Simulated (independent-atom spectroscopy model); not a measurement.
Calculated for a thin film: kinematic factor at the mean atomic weight, Rutherford cross section in the laboratory frame with L'Ecuyer screening, area = atoms × cross section. Energy loss, isotope splitting and nuclear resonances are left out, resolution is ideal, and atoms about as light as the ion give no peak. Conditions: 1.5 MeV ⁴He ions, scattering angle 170°.

Question: Which composition gives this spectrum?

```
energy (keV)  relative intensity
         544                 5.1
        1075                 2.1
        1312               100.0
```

In this model the signal per atom, relative to the largest, is 0.0228 for the peak at 544, 0.193 for the peak at 1075, 1.00 for the peak at 1312.

A. TiSn₂O₄
B. TiSnO₃
C. TiSn₉O₂₀
D. Ti₃Sn₇O₂₀

Answer: C. Assignments: 544 O, 1075 Ti, 1312 Sn. Intensity over signal per atom gives O 5.1/0.0228 ≈ 220, Ti 2.1/0.193 ≈ 11, Sn 100.0/1.00 ≈ 100, in the ratio 20 : 1 : 9.
